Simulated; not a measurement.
# SiH₈N₂Cl₃F₃: ¹⁴N nuclear quadrupole resonance

Cell: a structure deposited in the COD, relaxed with PBE at fixed cell and then changed (all 6 F of one site replaced by Cl, ions relaxed).

Space group P6_3mc (No. 186); a = 5.8955, c = 9.5990 Å, γ = 120.00°.

| site | Wyckoff | site symmetry | x | y | z |
| --- | --- | --- | --- | --- | --- |
| Si | 2b | 3m. | 0.3333 | 0.6667 | 0.2671 |
| H3 | 6c | .m. | 0.5731 | 0.1461 | 0.4206 |
| H9 | 6c | .m. | 0.8097 | 0.9048 | 0.5308 |
| H15 | 2b | 3m. | 0.6667 | 0.3333 | 0.2753 |
| H17 | 2a | 3m. | 0.0000 | 0.0000 | 0.6717 |
| N19 | 2b | 3m. | 0.6667 | 0.3333 | 0.3821 |
| N21 | 2a | 3m. | 0.0000 | 0.0000 | 0.5651 |
| Cl | 6c | .m. | 0.9975 | 0.4988 | 0.1308 |
| F | 6c | .m. | 0.1948 | 0.3897 | 0.3629 |

One atom of each set is listed.

Level of theory: DFT, PBE, plane waves and PAW, scalar-relativistic, 420 eV cutoff, Γ-centred 4×4×3 k-points, Fermi–Dirac smearing 0.02 eV.

¹⁴N: I = 1, Q = 20.44 mb (year-2017 value). Static lattice, zero field.

(1) At which frequencies do the ¹⁴N NQR lines lie?

Results:

(1) For I = 1 the lines are ν± = (3/4)|C_Q|(1 ± η/3) and ν₀ = |C_Q|η/2.

```csv
site,atoms,V_zz (10²¹ V/m²),C_Q (MHz),η,line frequencies (MHz)
N19,2,-0.60,-0.299,0.00,0.224
N21,2,1.32,0.652,0.00,0.489
```

An axis of threefold or higher order runs through N19 and N21, so V_zz lies along it and η is zero.

The substituted crystal keeps its parent's cell, where the PBE pressure is 17 GPa, so with PBE the cell would grow if it were relaxed.

Run time: the run behind this (34 atoms in its input) needed 1.9 min on one thread of Intel Xeon Platinum 8488C (Sapphire Rapids). The command was `dft run input.yaml --threads 1 --pin off --max-ram 3072MiB --backend cpu --events-out ev --progress --plain --runs-dir out`. The host was shared, and the program was a development build.
